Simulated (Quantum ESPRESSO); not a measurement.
# Band energies of SiC

```xyz
10
Lattice="3.0765 0.0000 0.0000 -1.5383 2.6644 0.0000 0.0000 0.0000 12.5837" Properties=species:S:1:pos:R:3 pbc="T T T"
C      0.0000     0.0000    11.9601
C      1.5383     0.8881     4.4045
C      0.0000     1.7762     1.8889
C      0.0000     0.0000     6.9176
C      0.0000     1.7762     9.4392
Si     0.0000     0.0000     5.0301
Si     0.0000     0.0000    10.0680
Si     0.0000     1.7762     0.0010
Si     1.5383     0.8881     2.5156
Si     0.0000     1.7762     7.5475
```

norm-conserving PBEsol (Quantum ESPRESSO, 82 Ry, scalar-relativistic); path ΓMKΓALHA,LM,KH; energies in eV from the valence-band maximum.

```csv
k (1/Å),point,band 16,band 17,band 18,band 19,band 20,band 21,band 22,band 23
0.00,Γ,-0.46,-0.46,-0.05,0.00,0.00,5.03,5.45,6.06
0.39,,-1.52,-1.36,-0.54,-0.38,-0.36,4.65,5.05,5.32
0.79,,-2.31,-2.02,-1.36,-1.16,-1.08,2.56,3.39,3.68
1.18,M,-2.69,-2.67,-1.45,-1.44,-1.39,1.84,2.79,3.03
1.63,,-3.55,-2.93,-2.90,-2.42,-1.71,2.99,4.15,4.47
1.86,K,-3.00,-3.00,-2.57,-2.44,-2.42,2.84,4.33,4.38
2.20,,-3.67,-3.52,-2.00,-1.95,-1.71,3.52,4.16,4.34
2.54,,-2.18,-2.15,-1.93,-1.64,-0.68,4.60,4.71,5.06
2.88,,-1.11,-0.80,-0.79,-0.50,-0.16,5.57,5.62,5.74
3.22,Γ,-0.46,-0.46,-0.05,0.00,0.00,5.03,5.45,6.06
3.22,A,-0.81,-0.18,-0.18,-0.10,-0.10,5.01,5.67,5.70
3.39,,-0.77,-0.53,-0.36,-0.31,-0.08,5.31,5.81,5.96
3.90,,-1.62,-1.57,-1.48,-0.95,-0.68,3.14,3.66,4.38
4.23,,-2.52,-2.01,-1.99,-1.54,-1.07,1.84,2.86,3.49
4.40,L,-2.52,-2.07,-2.06,-1.78,-1.12,1.63,2.76,3.40
4.57,,-2.94,-2.28,-2.07,-1.80,-1.55,2.06,3.36,3.66
4.91,,-3.68,-3.46,-2.50,-2.10,-1.93,3.33,3.43,4.44
5.08,H,-3.61,-3.60,-2.77,-1.99,-1.98,3.28,3.95,3.98
5.23,,-3.93,-3.12,-2.73,-2.15,-1.83,3.29,3.95,3.97
5.69,,-2.89,-2.42,-1.95,-1.45,-0.94,4.43,4.67,4.91
5.99,,-1.61,-1.02,-0.96,-0.72,-0.68,5.22,5.45,5.57
6.29,,-0.84,-0.48,-0.38,-0.19,-0.12,5.28,5.85,5.88
6.44,A,-0.81,-0.18,-0.18,-0.10,-0.10,5.01,5.67,5.70
6.44,L,-2.52,-2.07,-2.06,-1.78,-1.12,1.63,2.76,3.40
6.69,M,-2.69,-2.67,-1.45,-1.44,-1.39,1.84,2.79,3.03
6.69,K,-3.00,-3.00,-2.57,-2.44,-2.42,2.84,4.33,4.38
6.94,H,-3.61,-3.60,-2.77,-1.99,-1.98,3.28,3.95,3.98
```

The PBEsol gap is indirect, 1.63 eV, from Γ to L; the smallest direct gap is 2.76 eV.

Geometry of the Materials Project entry, not relaxed at this level.

This is not the ordinary phase of the substance.
